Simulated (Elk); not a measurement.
An Elk run on HoTl with settings drawn from a wide range, so not all are converged; totals and levels move with the basis, and no second program has checked them. All numbers below come from DFT, LDA (Perdew-Wang), all-electron APW+lo, Dirac cores, scalar-relativistic bands with second-variational spin-orbit coupling in Elk 11.2.3 with local patches. Elk's input is in atomic units.

Command: `OMP_NUM_THREADS=1 elk` The run took 38 min on 1 thread of Arm Neoverse N1 (shared host), peak memory 0.16 GiB.

```
tasks
  0
  110
  115
  15
  10

xctype
  3

rgkmax
  8.5

gmaxvr
  12

lmaxapw
  12

lmaxo
  6

lmaxi
  3

nrmtscf
  2

nempty
  12

epspot
  1e-05

epsengy
  0.0001

maxscl
  100

swidth
  0.002

stype
  0

lradstp
  2

mixtype
  1

hmaxvr
  4

nxlo
  2

reducebf
  0.5

spinpol
  .true.

cmagz
  .true.

tforce
  .true.

spinorb
  .true.

sppath
  './'

avec
  7.15100781988 0.00000000000 0.00000000000
  0.00000000000 7.15100781988 0.00000000000
  0.00000000000 0.00000000000 7.15100781988

atoms
  2
  'Ho.in'
  1
  0.000000000000 0.000000000000 0.000000000000   0.000 0.000 -0.500
  'Tl.in'
  1
  0.500000000000 0.500000000000 0.500000000000   0.000 0.000 0.000

ngridk
  6 6 6

wplot
  120 100 1
  -0.55 0.3
```

Muffin-tin radii in the species files: Ho 2.38, Tl 2.38 bohr.

The geometry is COD entry 1523870, unchecked; take it as a test cell. The listed cell was then made from it by scaling, straining or moving an atom.

**Question.** What does the run give?

**Answer.** It did not converge (100 SCF iterations).
```
Warning(gndstate): failed to reach self-consistency after 100 loops
```
